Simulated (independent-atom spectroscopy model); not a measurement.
X-ray reflectivity of MgO / Cu / ZnO / Bi₂Se₃ / GaN

Simulated: specular X-ray reflectivity by Parratt recursion with Névot-Croce roughness and Henke factors; no beam divergence or background; θ is the grazing angle of incidence, not 2θ. Photon energy 8047.8 eV; layers from the top.

```
 layer  density (g/cm³)  thickness (nm)  roughness of its top (nm)
   MgO             3.15            49.4                       0.54
    Cu             8.78            5.38                       0.33
   ZnO             5.27              14                       0.91
Bi₂Se₃             5.97            24.9                       0.43
   GaN             6.15       substrate                       0.71
```

(θ (°), log₁₀ R): (0.060, 0.00), (0.070, 0.00), (0.080, 0.00), (0.090, 0.00), (0.100, 0.00), (0.110, 0.00), (0.120, 0.00), (0.130, -0.01), (0.140, -0.01), (0.150, -0.01), (0.160, -0.01), (0.170, -0.01), (0.180, -0.01), (0.190, -0.01), (0.200, -0.01), (0.210, -0.01), (0.220, -0.02), (0.230, -0.02), (0.240, -0.02), (0.250, -0.03), (0.260, -0.08), (0.270, -1.16), (0.280, -0.10), (0.290, -0.12), (0.300, -0.30), (0.310, -0.23), (0.320, -0.16), (0.330, -0.20), (0.340, -0.46), (0.350, -0.91), (0.360, -0.74), (0.370, -0.51), (0.380, -0.49), (0.390, -0.60), (0.400, -0.81), (0.410, -1.05), (0.420, -1.03), (0.430, -0.83), (0.440, -0.75), (0.450, -0.81)

The reflectivity stays below one half from 0.34° on. Away from its ends the grid shows 4 minima deeper than 0.02 in log₁₀ R, and log₁₀ R is -0.8 at 0.45°.
